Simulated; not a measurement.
Calculated with an electronic-structure code: Ca$_{2}$ZnN$_{2}$, vacancy hop by nudged elastic band

Run with:

```bash
dft run input.yaml --threads 4 --pin off --max-ram 8192MiB --backend cpu --events-out ev --progress --plain --runs-dir out
```

The input file (plane waves):

```yaml
crystal:
  lattice:
    - [0.0, 7.114164, 0.0]
    - [7.114164, 0.0, 0.0]
    - [1.778541, 1.778541, -6.28249]
  atoms:
    - { symbol: Zn, position: [-0.00018347, 0.00093755, 0.00118367] }
    - { symbol: Ca, position: [0.16031099, 0.17112115, 0.32348345] }
    - { symbol: Ca, position: [0.32971971, 0.32672743, 0.68182633] }
    - { symbol: "N", position: [0.06977988, 0.07673541, 0.70489668] }
    - { symbol: Zn, position: [-0.0023182, 0.49620531, 0.00099906] }
    - { symbol: Ca, position: [0.16432762, 0.67053245, 0.32854995] }
    - { symbol: Ca, position: [0.33305902, 0.83286169, 0.66946179] }
    - { symbol: "N", position: [0.0736834, 0.57565799, 0.70220084] }
    - { symbol: "N", position: [0.42757547, 0.92669764, 0.29248972] }
    - { symbol: Zn, position: [0.49944842, -0.00211054, 0.00342818] }
    - { symbol: Ca, position: [0.66547711, 0.16623768, 0.32741238] }
    - { symbol: Ca, position: [0.83243727, 0.3324218, 0.67696178] }
    - { symbol: "N", position: [0.57125843, 0.07370574, 0.70610387] }
    - { symbol: "N", position: [0.93194765, 0.42605317, 0.29315334] }
    - { symbol: Zn, position: [0.50349038, 0.49671348, 0.00098844] }
    - { symbol: Ca, position: [0.67132651, 0.66423126, 0.32954292] }
    - { symbol: Ca, position: [0.83822959, 0.83130893, 0.6696461] }
    - { symbol: "N", position: [0.57302879, 0.57525797, 0.70511794] }
    - { symbol: "N", position: [0.92748692, 0.93042825, 0.28917825] }
kpoints:
  mp_grid: { grid: [2, 2, 2] }
magnetization:
  spin_polarized: false
scf:
  occupations: { method: fermi_dirac, width: 0.05 }
hamiltonian:
  pseudopotentials: { kind: paw }
  xc: pbe
basis:
  ecutwfc: 420
neb:
  images: 5
  relax_end_points: true
  climbing: true
  f_tol: 0.05
  max_iterations: 40
  order_check: false
  final_atoms:
    - { symbol: Zn, position: [-0.00018347, 0.00093755, 0.00118367] }
    - { symbol: Ca, position: [0.16031099, 0.17112115, 0.32348345] }
    - { symbol: Ca, position: [0.32971971, 0.32672743, 0.68182633] }
    - { symbol: "N", position: [0.06977988, 0.07673541, 0.70489668] }
    - { symbol: Zn, position: [-0.0023182, 0.49620531, 0.00099906] }
    - { symbol: Ca, position: [0.16432762, 0.67053245, 0.32854995] }
    - { symbol: Ca, position: [0.33305902, 0.83286169, 0.66946179] }
    - { symbol: "N", position: [0.0736834, 0.57565799, 0.70220084] }
    - { symbol: "N", position: [0.42757547, 0.92669764, 0.29248972] }
    - { symbol: Zn, position: [0.49944842, -0.00211054, 0.00342818] }
    - { symbol: Ca, position: [0.66547711, 0.16623768, 0.32741238] }
    - { symbol: Ca, position: [0.83243727, 0.3324218, 0.67696178] }
    - { symbol: "N", position: [0.57125843, 0.07370574, 0.70610387] }
    - { symbol: "N", position: [0.93194765, 0.42605317, 0.29315334] }
    - { symbol: Zn, position: [0.50349038, 0.49671348, 0.00098844] }
    - { symbol: Ca, position: [0.67132651, 0.66423126, 0.32954292] }
    - { symbol: Ca, position: [0.83822959, 0.83130893, 0.6696461] }
    - { symbol: "N", position: [0.42741442, 0.42857086, 0.28777743] }
    - { symbol: "N", position: [0.92748692, 0.93042825, 0.28917825] }
```

Origin of the cell: a database entry, scaled a little.

The cell is 2×2×1 cells of Ca2ZnN2 with one N taken out; atom 18 (N) hops into the empty site, 3.64 Å away before the end points are relaxed. All atoms were shaken by about 0.02 Å first.

Output (shortened):

```
Warning: neb: disabling space-group detection — the band's intermediate images generally break the endpoint symmetry, so no spatial operation reduces the k-mesh or symmetrises the density, ex […]
Pseudopotentials: kind: paw
Pseudopotential: Zn, paw, valence charge 12, recommended cutoff 420 eV (normal), Zn.paw
Pseudopotential: Ca, paw, valence charge 10, recommended cutoff 420 eV (normal), Ca.paw
Pseudopotential: N, paw, valence charge 5, recommended cutoff 420 eV (normal), N.paw
Functional definition: PBE
  exchange = pbe_x(kappa = kappa, mu = beta*pi^2/3)
  correlation = pbe_c(beta = beta)
parallel-image band execution: 4 concurrent image workers
NEB image 0
Crystal: 19 atoms, lattice volume = 317.965 Å³
Basis set: ecut = 420 eV, 6201 PW (Γ), exchange–correlation on 96×96×96 points (8 copies of the dense FFT grid, shifted against one another)
[… 9 lines left out …]
Initial density: superposition of atomic densities (neutral atoms: chi_scale 0, normalization atom), corrected by the library's trained network
Functional: x = pbe(κ = 0.804, μ = 0.219515), c = pbe(β = 0.066725)
SCF iter   1: F=—  HF=-30511.263554 eV  Δρ=3.97e-3  dr2=2.08e-1  defer=39
SCF iter   2: F=—  HF=-30511.227350 eV  Δρ=2.05e-3  dr2=4.97e-2  defer=66
SCF iter   3: F=—  HF=-30511.217030 eV  Δρ=6.85e-4  dr2=2.79e-3  defer=66
[… 3 lines left out …]
SCF iter   7: F=—  HF=-30511.217287 eV  Δρ=1.35e-5  dr2=4.89e-7  defer=69
SCF iter   8: F=—  HF=-30511.217287 eV  Δρ=9.79e-6  dr2=1.92e-7
SCF iter   9: F=-30511.217287 eV  HF=-30511.217287 eV  Δρ=2.57e-6  dr2=1.91e-8
NEB iter   1: max|band force component| = 6.128e0 eV/Å  barrier→ = 5.7297 eV  barrier← = 5.7297 eV  Δτ_max = 0.1968 Å  (82 SCF iters)
NEB iter   2: max|band force component| = 2.586e0 eV/Å  barrier→ = 3.7981 eV  barrier← = 3.7981 eV  Δτ_max = 0.1747 Å  (55 SCF iters)
NEB iter   3: max|band force component| = 8.005e-1 eV/Å  barrier→ = 2.8006 eV  barrier← = 2.8006 eV  Δτ_max = 0.0575 Å  (51 SCF iters)
NEB iter   4: max|band force component| = 2.205e-1 eV/Å  barrier→ = 2.6203 eV  barrier← = 2.6203 eV  CI = image 3  Δτ_max = 0.0383 Å  (44 SCF iters)
NEB iter   5: max|band force component| = 8.763e-2 eV/Å  barrier→ = 2.5937 eV  barrier← = 2.5937 eV  CI = image 3  Δτ_max = 0.0099 Å  (41 SCF iters)
NEB iter   6: max|band force component| = 1.655e-2 eV/Å  barrier→ = 2.5929 eV  barrier← = 2.5929 eV  CI = image 3  Δτ_max = 0.0000 Å  (33 SCF iters)
--- NEB band (7 images, 6 band iterations, 306 SCF iterations, 72 more in tests of the images' electronic states and relaxations of end points) ---
  forward barrier  = 2.592917 eV
  backward barrier = 2.592909 eV
  lagrangian_above_aufbau_ev (what the smearing adds, to first order; not taken off the barriers): saddle image -0.032646 eV, end points -0.010364 and -0.010353 eV
  climbing image's point = of an order that was not read
  energies are F+E_penalty+E_count in eV, relative to image 0
  image     s (Å)  Δ vs image 0  max|band force component| (eV/Å)
      0    0.0000      0.000000                                 —
      1    0.6723      0.516735                          1.562e-2
      2    1.3445      1.894524                          1.655e-2
  *   3    2.0169      2.592917                          1.434e-2
      4    2.6891      1.894798                          1.652e-2
      5    3.3612      0.517232                          1.564e-2
      6    4.0333      0.000007                                 —
```

The converged band:

```json
{"image": "0", "path over all atoms (Å)": "0.00", "ΔF (eV)": "0.000", "N x": "5.32", "y": "5.32", "z (Å)": "-4.38"}
{"image": "1", "path over all atoms (Å)": "0.67", "ΔF (eV)": "0.517", "N x": "5.05", "y": "5.05", "z (Å)": "-4.06"}
{"image": "2", "path over all atoms (Å)": "1.34", "ΔF (eV)": "1.895", "N x": "4.77", "y": "4.77", "z (Å)": "-3.60"}
{"image": "3", "path over all atoms (Å)": "2.02", "ΔF (eV)": "2.593", "N x": "4.45", "y": "4.45", "z (Å)": "-3.14"}
{"image": "4", "path over all atoms (Å)": "2.69", "ΔF (eV)": "1.895", "N x": "4.12", "y": "4.12", "z (Å)": "-2.68"}
{"image": "5", "path over all atoms (Å)": "3.36", "ΔF (eV)": "0.517", "N x": "3.84", "y": "3.84", "z (Å)": "-2.22"}
{"image": "6", "path over all atoms (Å)": "4.03", "ΔF (eV)": "0.000", "N x": "3.58", "y": "3.58", "z (Å)": "-1.90"}
```

Highest image (3), forces in eV/Å:

```xyz
19
Lattice="0.000 7.114 0.000 7.114 0.000 0.000 1.779 1.779 -6.282" Properties=species:S:1:pos:R:3:forces:R:3 pbc="T T T" image=3
Zn   -0.001   -0.001    0.001    0.000    0.000    0.000
Ca    1.728    1.728   -2.071    0.004    0.004   -0.014
Ca    3.404    3.404   -4.656    0.011    0.011    0.000
N     1.701    1.700   -4.436   -0.004   -0.004    0.008
Zn    3.556   -0.001    0.001    0.000    0.000    0.000
Ca    5.323    1.939   -2.124    0.001    0.004    0.002
Ca    6.952    3.567   -4.157   -0.004   -0.001   -0.002
N     5.286    1.562   -4.458    0.008    0.006   -0.008
N     7.329    3.604   -1.823   -0.005   -0.008    0.008
Zn   -0.001    3.556    0.001    0.000    0.000    0.000
Ca    1.939    5.323   -2.124    0.004    0.001    0.002
Ca    3.568    6.952   -4.157   -0.001   -0.004   -0.002
N     1.562    5.286   -4.458    0.006    0.008   -0.008
N     3.605    7.329   -1.823   -0.008   -0.005    0.008
Zn    3.556    3.556    0.001    0.000    0.000    0.000
Ca    5.487    5.486   -1.626   -0.011   -0.011    0.000
Ca    7.163    7.162   -4.210   -0.004   -0.004    0.014
N     4.446    4.445   -3.141    0.000    0.000    0.000
N     7.190    7.190   -1.845    0.004    0.004   -0.008
```

Barrier of this path: 2.59 eV forwards, 2.59 eV backwards, after 6 band iterations.

Caveats: no moments, though an odd count or open d shells may carry them; the k mesh is coarse if the cell is a metal; a small cell with a neutral vacancy and no spin, whose shape can make like sites unlike; the cell is held at a rescaled volume, and strain moves barriers; the hop was drawn among near neighbours and need not be the easiest path; few images and a loose tolerance, and neither the top nor the ends were tested for their order.

It ran for 3.7 min on 4 threads of Arm Neoverse V2, with other jobs on the host, peak memory 1.9 GiB, from the program's own first density.
